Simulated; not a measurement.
GaAs:
```
CELL_PARAMETERS angstrom
      3.99068     0.00000     0.00000
     -1.99534     3.45603     0.00000
      0.00000     0.00000    27.00000
ATOMIC_POSITIONS crystal
  Ga 0.33333 0.66667 0.50952
  As 0.66667 0.33333 0.49048
```
Free-standing layer in the xy plane with vacuum along z and no interaction between images.

Relaxed with r²SCAN+D4.

Task: Tabulate the total density of states from DFT-r²SCAN+D4 with PAW potentials.

Result: States/eV per cell of 2 atoms, means over 0.25 eV bins, energy of the bin centre from the valence-band maximum.

| E (eV) | total |
|---|---|
| -7.90 | 0.00 |
| -7.65 | 0.00 |
| -7.40 | 0.00 |
| -7.15 | 0.00 |
| -6.90 | 0.00 |
| -6.65 | 0.00 |
| -6.40 | 0.00 |
| -6.15 | 2.11 |
| -5.90 | 0.97 |
| -5.65 | 0.68 |
| -5.40 | 0.54 |
| -5.15 | 0.47 |
| -4.90 | 0.39 |
| -4.65 | 0.36 |
| -4.40 | 0.32 |
| -4.15 | 0.29 |
| -3.90 | 0.27 |
| -3.65 | 0.25 |
| -3.40 | 0.56 |
| -3.15 | 0.73 |
| -2.90 | 0.78 |
| -2.65 | 1.10 |
| -2.40 | 0.78 |
| -2.15 | 0.78 |
| -1.90 | 1.09 |
| -1.65 | 2.54 |
| -1.40 | 1.14 |
| -1.15 | 1.85 |
| -0.90 | 1.52 |
| -0.65 | 1.75 |
| -0.40 | 1.81 |
| -0.15 | 0.92 |
| 0.10 | 0.02 |
| 0.35 | 0.00 |
| 0.60 | 0.00 |
| 0.85 | 0.00 |
| 1.10 | 0.00 |
| 1.35 | 0.00 |
| 1.60 | 0.00 |
| 1.85 | 0.04 |
| 2.10 | 0.75 |
| 2.35 | 2.08 |
| 2.60 | 1.27 |
| 2.85 | 1.24 |
| 3.10 | 1.95 |
| 3.35 | 1.59 |
| 3.60 | 0.65 |
| 3.85 | 0.79 |
| 4.10 | 2.03 |
| 4.35 | 1.04 |
| 4.60 | 0.55 |
| 4.85 | 0.47 |

Space group P3m1 (buckled honeycomb). The layer was typed in or built on a layer type; whether it exists free-standing was not checked. The cell was relaxed with r²SCAN+D4 under the symmetry of its start; its stability against distortions is not shown here. Scalar-relativistic: spin–orbit coupling is off unless named, which matters more the heavier the elements.

Potentials: the later of the program's two PAW sets.
